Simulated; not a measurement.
In plane-wave PAW r²SCAN, GaAs in the hexagonal phase (P6_3mc; Ga on 2b, As on 2b, Ga on 2a, As on 2a) relaxes to a = 4.000 Å, c = 13.127 Å. Ga on 2b has 4 nearest neighbours from 2.45 Å (tetrahedral); As on 2b has 4 nearest neighbours from 2.45 Å (tetrahedral); Ga on 2a has 4 nearest neighbours from 2.45 Å (tetrahedral); As on 2a has 4 nearest neighbours from 2.45 Å (tetrahedral).

It is gapped at this level: 0.97 eV (direct). The valence maximum lies at Γ and the conduction minimum at Γ. The screened hybrid HSE06 puts the gap at 1.37 eV. Gap from r²SCAN with spin–orbit coupling: 0.87 eV. Electrons at the band edge weigh 0.051, 0.055, 0.055 mₑ (principal values).

The bulk modulus is 722 kbar. The relaxed-ion elastic constants in GPa are C11 = 141, C12 = 44.9, C13 = 29.9, C33 = 159, C44 = 40.4. The elastic constants imply a Debye temperature near 349 K. Bader charges are Ga +0.76 to +0.77, As -0.77 e.

The start of the workflow was typed in or built on a structure type; the Crystallography Open Database copy checked does not list it. It is not the phase usual at ambient conditions (space group No. 216). Symmetry was held in the r²SCAN relaxation; whether a distortion lowers the energy is not shown. Scalar-relativistic: spin–orbit coupling is off unless named, which matters more the heavier the elements.

Potentials: the later of the program's two PAW sets.
